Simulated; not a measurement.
A starting guess for Ta:

```yaml
crystal:
  lattice:
    - [-1.65500, 1.65500, 1.65500]
    - [1.65500, -1.65500, 1.65500]
    - [1.65500, 1.65500, -1.65500]
  atoms:
    - { symbol: Ta, position: [0.00000, 0.00000, 0.00000] }
```

Q: What pressure does r²SCAN+D4 in a plane-wave PAW code find here?

A: -2.1 GPa.

Q: Cell and atoms are relaxed under the start's symmetry. What changes?

A: The volume shrinks by 1.0 % and the energy changes by -1 meV/atom; space group Im-3m. Structure at the end of this first relaxation, on a 14×14×14 k-mesh:
```yaml
crystal:
  lattice:
    - [-1.64943, 1.64943, 1.64943]
    - [1.64943, -1.64943, 1.64943]
    - [1.64943, 1.64943, -1.64943]
  atoms:
    - { symbol: Ta, position: [0.00000, 0.00000, 0.00000] }
```

Symmetry was held in the r²SCAN+D4 relaxation. No spin polarisation was allowed. The pairwise dispersion correction was not fitted to metals. Spin–orbit coupling is left out wherever it is not named.

Potentials: the earlier of the program's two PAW sets. The files were generated under PBE; for other functionals the program regenerates the frozen cores, and for LDA and PBEsol the local potential too.
